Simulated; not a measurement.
An input:

Input:
```yaml
crystal:
  lattice:
    - [0.0, 3.1869436506, 3.1869436506]
    - [3.1869436506, 0.0, 3.1869436506]
    - [3.1869436506, 3.1869436506, 0.0]
  atoms:
    - { symbol: Pt, position: [0.0, 0.0, 0.0] }
    - { symbol: In, position: [0.25, 0.25, 0.25] }
    - { symbol: In, position: [0.75, 0.75, 0.75] }
kpoints:
  mp_grid: { grid: [11, 11, 11] }
  band_path:
    path:
      - [[0.0, 0.0, 0.0], [0.5, 0.0, 0.5], [0.625, 0.25, 0.625]]  # Γ-X-U
      - [[0.375, 0.375, 0.75], [0.0, 0.0, 0.0], [0.5, 0.5, 0.5], [0.5, 0.25, 0.75], [0.5, 0.0, 0.5]]  # K-Γ-L-W-X
    npoints: 18
basis: { xc_grid: 2 }
hamiltonian:
  xc: pbesol
  pseudopotentials: { kind: paw }
scf:
  n_extra_bands: 8
  convergence: { dr2_threshold: 0.0000000001 }
  occupations: { method: gaussian, width: 0.1 }
checkpoint: { write: metal.run }
output:
  forces: true
  stress: true
  eigenvalues: true
  cutoff_correction: 700 eV
  dos:
    e_range: [-15.0, 12.0]
    de: 0.05
    nscf_kmesh: { grid: [17, 17, 17] }
    projected: { site_lists: { cell: [In, Pt] } }
```

How many symmetry operations and irreducible k-points will the run report?

48 operations, 56 of 1331 k-points.

With a cutoff of 420 eV, how many plane waves at Γ?

1243.

It took about 30 core-seconds (a rough figure) on shared server cores.

Space group Fm-3m (fluorite or antifluorite type). The workflow started from an entry of the Crystallography Open Database (COD). Its standing as an ambient phase is unchecked. Symmetry was held in the PBEsol relaxation; its stability against distortions is not shown here. No spin polarisation was allowed. Spin–orbit coupling is left out wherever it is not named.

Potentials: the later of the program's two PAW sets.

The program is a plane-wave DFT code.
